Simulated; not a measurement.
ScSi$_{2}$:
```yaml
crystal:
  lattice:
    - [3.99569, 0.00000, 0.00000]
    - [-1.99784, 3.46037, 0.00000]
    - [0.00000, 0.00000, 3.64897]
  atoms:
    - { symbol: Sc, position: [0.00000, 0.00000, 0.00000] }
    - { symbol: Si, position: [0.33333, 0.66667, 0.50000] }
    - { symbol: Si, position: [0.66667, 0.33333, 0.50000] }
```

Relaxed with r²SCAN. Special points in fractions of this cell's reciprocal vectors: Γ (0.000, 0.000, 0.000); M (0.500, 0.000, 0.000); K (0.333, 0.333, 0.000); A (0.000, 0.000, 0.500); L (0.500, 0.000, 0.500); H (0.333, 0.333, 0.500).

Task: List the band energies nearest the Fermi level at these points for plane-wave PAW r²SCAN.

Result: In eV from the Fermi level; about four levels below and three above (degenerate sets whole), none deeper than 8.9 eV; points with the same levels are listed once.

| k | below | above |
|---|---|---|
| Γ | -3.87 -3.87 -2.07 -1.21 -0.97 | 0.63 0.63 1.80 1.80 |
| M | -4.67 -2.87 -1.94 | 1.24 1.57 1.85 |
| K | -7.04 -1.09 -1.09 | 0.79 0.79 0.88 |
| A | -2.67 -2.67 -1.43 -1.43 | 0.31 0.31 0.83 |
| L | -4.89 -4.47 -3.78 -0.47 | 2.28 2.62 3.09 |
| H | -5.88 -3.88 -3.88 | 0.93 2.19 2.19 |

Space group P6/mmm. The workflow started from an entry of the Crystallography Open Database (COD). The measured cell filed there has a = 3.662 Å and c = 3.879 Å, far from the relaxed a = 3.996 Å and c = 3.649 Å, so these levels belong to a model cell with every site filled and not to the measured crystal. The cell was relaxed with r²SCAN under the symmetry of its start; whether a distortion lowers the energy is not shown. No spin polarisation was allowed.

Potentials: the later of the program's two PAW sets.
